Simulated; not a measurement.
Polymorphs of Te, each relaxed with plane-wave PAW PBEsol:

A: trigonal Se type (P3_121)
a = 4.3177 Å, b = 4.3177 Å, c = 5.9573 Å, α = 90.00°, β = 90.00°, γ = 120.00°

```csv
atom,site,symmetry,x,y,z
Te,3a,.2.,0.7162,0.7162,0.0000
```

B: diamond (Fd-3m)
a = b = c = 7.057 Å, α = β = γ = 90.00°

```json
[
 {"atom": "Te", "site": "8b", "symmetry": "-43m", "x": "0.5000", "y": "0.5000", "z": "0.5000"}
]
```

C: simple cubic (Pm-3m)
a = b = c = 3.1496 Å, α = β = γ = 90.00°

```tsv
atom	site	symmetry	x	y	z
Te	1a	m-3m	0.0000	0.0000	0.0000
```

Task: Put the candidates in order of energy per atom at 0 K, lowest first, for PBEsol.

Result: A (+0 meV/atom), C (+21 meV/atom), B (+504 meV/atom)

Typed or built starts, not in the databases checked: B; C. Not the usual ambient phase: B; C. Weakly bound layers, chains or molecules computed without a dispersion correction, so cells and soft constants are ill determined: A. All cells were relaxed under the symmetry of their starts (and spin orders); stability against distortions was not tested throughout. Scalar-relativistic: spin–orbit coupling is off unless named, which matters more the heavier the elements.

Energies hold the estimated change up to a 700 eV cutoff; steps of a few meV lie near the error of the meshes.

Potentials: the earlier of the program's two PAW sets. The files were generated under PBE; for other functionals the program regenerates the frozen cores, and for LDA and PBEsol the local potential too.
